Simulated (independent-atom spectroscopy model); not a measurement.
X-ray fluorescence of MgCo₄Cu₃O₁₂

Material: MgCo₄Cu₃O₁₂, density 5.71 g/cm³ (from a DFT-relaxed cell). Calculated with the Sherman equation for a thick sample under monochromatic light: primary fluorescence only, ideal detector. Only a fixed set of main lines is modelled (Kα, Kβ; from Sc Lℓ, Lη, Lα, Lβ1-4,6,15, Lγ1-3; from Gd Mα and Mβ, which are rough), and Siegbahn partners within 80 eV are merged at their weighted mean. Lines under 1 keV or 0.3 % are left out.

Conditions: 17.479 keV photons, incidence 45°, take-off 45° from the surface.

| energy (keV) | assignment | relative intensity | depth (μm) |
| --- | --- | --- | --- |
| 6.925 | Co Kα1,2 | 100.0 | 15 |
| 7.649 | Co Kβ1,3 | 16.0 | 17 |
| 8.041 | Cu Kα1,2 | 56.7 | 7.4 |
| 8.905 | Cu Kβ1,3 | 9.4 | 9.1 |

The depth is the 1/e sampling depth of each line in this geometry.

No peak is listed for Mg, O: its lines are not excited, lie outside the range or fall under the cut.
